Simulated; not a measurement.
A starting guess for I:

```
CELL_PARAMETERS angstrom
      3.55953    -2.32998     0.00000
      3.55953     2.32998     0.00000
      0.00000     0.00000     9.79560
ATOMIC_POSITIONS crystal
  I  0.84515 0.15485 0.11750
  I  0.15485 0.84515 0.88250
  I  0.34515 0.65485 0.38250
  I  0.65485 0.34515 0.61750
```

Task: What pressure and largest force component does the unnamed program at the r²SCAN+D4 level (PAW) find here?

Result: 0.8 GPa and 0.30 eV/Å.

Task: Cell and atoms are relaxed under the start's symmetry. What changes?

Result: The volume grows by 4.0 % and the energy changes by -10 meV/atom; space group Cmce. Structure at the end of this first relaxation, on a coarse k-mesh:
```
CELL_PARAMETERS angstrom
      3.75651    -2.29777     0.00000
      3.75651     2.29777     0.00000
      0.00000     0.00000     9.78494
ATOMIC_POSITIONS crystal
  I  0.84139 0.15861 0.12041
  I  0.15861 0.84139 0.87959
  I  0.34139 0.65861 0.37959
  I  0.65861 0.34139 0.62041
```

Symmetry was held in the r²SCAN+D4 relaxation. Spin–orbit coupling is left out wherever it is not named.

Potentials: the earlier of the program's two PAW sets. The files were generated under PBE; for other functionals the program regenerates the frozen cores, and for LDA and PBEsol the local potential too.
